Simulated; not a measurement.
**CmPtP (space group P-6m2, from a cell of SmPPt)**

Computed with an electronic-structure code (plane waves, PAW, 420 eV cutoff): PBEsol, scalar-relativistic, collinear spin, 10×10×8 k-mesh, Gaussian smearing of 0.05 eV; PAW files: the program's generated set soft_2.

```
P Pt Cm
1.0
     4.12392    0.00000    0.00000
    -2.06196    3.57142    0.00000
     0.00000    0.00000    3.88655
P Pt Cm
1 1 1
Direct
  0.66667 0.33333 0.50000
  0.33333 0.66667 0.50000
  0.00000 0.00000 0.00000
```

The structure was built from a prototype; whether the compound forms in it isn't claimed.

Magnetic state: ferromagnetic, site spin moments Cm 6.70 μB.

Path: Γ–M–K–Γ–A–L–H–A | L–M | H–K, with Γ = (0.000, 0.000, 0.000), M = (0.500, 0.000, 0.000), K = (0.333, 0.333, 0.000), A = (0.000, 0.000, 0.500), L = (0.500, 0.000, 0.500), H = (0.333, 0.333, 0.500) in reciprocal vectors of the calculation's cell.

Problem. Is it a metal or an insulator, and if it has a gap, where are the band edges on this path?

Solution. A metal: bands cross the Fermi level.

Levels between -5 and 3 eV from the Fermi level at the path's named points:
| point | spin | below E_F (eV) | above E_F (eV) |
| --- | --- | --- | --- |
| Γ | up | -3.98 -3.98 -2.95 -2.80 -2.54 -2.54 -2.48 -2.09 -2.09 -0.70 -0.38 -0.13 -0.13 | 2.21 |
| Γ | down | -4.77 -3.61 -3.61 -1.45 -0.75 | 0.09 0.09 1.31 1.31 1.32 1.32 1.36 1.59 1.73 2.69 |
| M | up | -4.85 -4.61 -4.37 -4.18 -3.98 -3.06 -2.64 -2.56 -2.55 -2.47 -2.47 -2.42 -0.68 -0.40 | 0.67 |
| M | down | -4.76 -4.40 -4.06 -3.99 -3.81 -1.51 -0.38 | 0.67 0.96 1.09 1.20 1.22 1.41 1.56 1.75 |
| K | up | -4.99 -4.51 -4.26 -3.57 -3.11 -2.75 -2.60 -2.58 -2.42 -2.40 -2.25 -2.12 | 0.84 1.05 2.37 2.66 2.74 |
| K | down | -4.85 -4.38 -3.94 -3.33 -2.54 -0.13 | 0.84 0.99 1.09 1.14 1.27 1.40 1.93 2.05 2.98 |
| A | up | -4.10 -4.10 -3.26 -2.79 -2.74 -2.74 -2.49 -2.49 -2.48 -1.93 | 1.67 1.67 2.31 2.88 2.88 2.93 2.93 |
| A | down | -3.93 -3.93 -2.61 | 0.23 0.23 0.51 1.10 1.28 1.28 1.37 2.54 2.69 2.69 |
| L | up | -4.78 -3.79 -3.62 -2.92 -2.90 -2.71 -2.63 -2.60 -2.57 -2.48 -2.31 -1.98 -1.24 -0.62 |  |
| L | down | -4.70 -3.53 -3.35 -2.65 -2.51 -1.31 -0.01 | 1.01 1.09 1.18 1.20 1.27 1.32 1.37 |
| H | up | -4.81 -4.49 -4.30 -3.25 -3.02 -2.94 -2.64 -2.63 -2.59 -2.58 -2.40 -2.28 -2.23 -1.47 -0.12 |  |
| H | down | -4.58 -4.26 -4.25 -2.94 -2.64 -2.58 -1.42 | 0.46 0.88 1.03 1.08 1.28 1.30 1.33 1.33 |

Without a U the 5f levels of Cm lie too near the Fermi level, so their share of the states there, and what hangs on it, is overstated. For elements this heavy, spin–orbit coupling would shift levels and gaps; it isn't included here. The run wasn't fully tested for a lower electronic state. Site moments are of spin, integrated over atomic spheres. Only parallel moments were tried, so the real magnetic order may be another.

Timing: the run behind this (3 atoms in its input, 3 SCF iterations) needed 61 s on 4 threads of Arm Neoverse N1, with a peak memory of 0.75 GiB. Launch command: `dft run input.yaml --threads 4 --pin off --max-ram 4096MiB --backend cpu --events-out ev --progress --plain --runs-dir out`. The host was shared, so the time is rough. The program was a development build.
